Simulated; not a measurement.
RaTe in the rocksalt structure

Computed with an electronic-structure code (plane waves, PAW, 600 eV cutoff): r²SCAN, scalar-relativistic, no spin polarisation, Γ-centred 6×6×6 mesh, 0.05 eV Gaussian smearing; PAW files: the program's generated set soft_2.

```
CELL_PARAMETERS angstrom
0.00000 3.63293 3.63293
3.63293 0.00000 3.63293
3.63293 3.63293 0.00000
ATOMIC_POSITIONS crystal
Ra 0.50000 0.50000 0.50000
Te 0.00000 0.00000 0.00000
```

This is a trial structure made by placing the elements on a prototype's sites, so it needn't be the stable form.

Cell and atoms are those of this level's equilibrium.

Elastic constants come from the stress of slightly strained cells with relaxed atoms, in GPa, Voigt order xx, yy, zz, yz, xz, xy in the Cartesian frame of the vectors above.

```
67.7  8.9  8.9  0.0  0.0  0.0
 8.9 67.7  8.9  0.0  0.0  0.0
 8.9  8.9 67.7  0.0  0.0  0.0
 0.0  0.0  0.0 10.6  0.0  0.0
 0.0  0.0  0.0  0.0 10.6  0.0
 0.0  0.0  0.0  0.0  0.0 10.6
```

Q: Is the crystal mechanically stable, and what are its polycrystalline moduli?

A: Stable against homogeneous strain: the smallest eigenvalue of the tensor is 10.6 GPa. Hill averages: K = 29 GPa, G = 16.2 GPa, E = 41 GPa, ν = 0.26.

For a cubic crystal three numbers say it all: C11 = 67.7, C12 = 8.9, C44 = 10.6 GPa. K = (C11 + 2C12)/3 = 28.5 GPa. The two shear moduli are C44 and C′ = (C11 − C12)/2 = 29.4 GPa, so Zener's ratio C44/C′ is 0.36: the crystal is stiffest along ⟨100⟩ and softest along ⟨111⟩. The Cauchy pressure C12 − C44 is -1.7 GPa; pair forces would make it zero if every atom sat on a centre of inversion, as here.

The equation of state, an independent route, gives B0 = 29 GPa, against 29 GPa here.

 Scalar-relativistic only: spin–orbit splittings of the heavy atoms' levels are missing.

Wall times with 2 atoms in the input, where recorded: r2SCAN single point (6 runs), 16 to 52 s each; r2SCAN elastic-constant run, 2.3 min. They ran on 2 threads (processor not recorded). Each time covers all that its run computed. The program was a development build.
